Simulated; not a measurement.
A plane-wave DFT run (scalar-relativistic PAW potentials unless the input names others): input and command.

```yaml
crystal:
  lattice:
    - [4.7813688702, -2.8431288576, -0.09939236]
    - [4.7813688702, 2.8431288576, -0.09939236]
    - [-3.2247993006, 0.0, 4.8936577783]
  atoms:
    - { symbol: Rb, position: [0.7559567488, 0.7497817383, 0.2566164532] }
    - { symbol: Rb, position: [0.2502182617, 0.2440432512, 0.7433835468] }
    - { symbol: Pd, position: [-0.0061750105, 0.0061750105, 0.0] }
basis:
  ecutwfc: 420
kpoints:
  mp_grid: { grid: [6, 6, 6] }
hamiltonian:
  xc: pbe
scf:
  occupations: { method: fermi_dirac, width: 0.3 }
  n_extra_bands: 0
  max_iter: 60
output:
  forces: true
  eigenvalues: true
  stress: true
```

```bash
dft run input.yaml --threads 1 --pin off --max-ram 1331MiB --backend cpu --events-out ev --progress --plain --runs-dir out
```

What will the program do with this input?

The program refuses it, because of too few bands (scf.n_extra_bands: not typed → 0). Also changed, but not at fault: scf.occupations: {"method": "gaussian", "width": 0.02} → {"method": "fermi_dirac", "width": 0.3}. With the sound run's settings it is accepted.

Abridged log:
```
Error: inconsistent input (scf.n_extra_bands, scf.occupations.method): n_bands = 18 leaves no empty band above the 18 bands per channel that the deck's 36 electrons occupy, and the occupations search for the Fermi level (a smearing at a finite width, or tetrahedra): a level found among occupied bands alone can fill a metal as an insulator; raise scf.n_extra_bands until at least 19 bands are solved (omitted, it auto-derives to 25) (see scf.n_extra_bands in the input reference)
```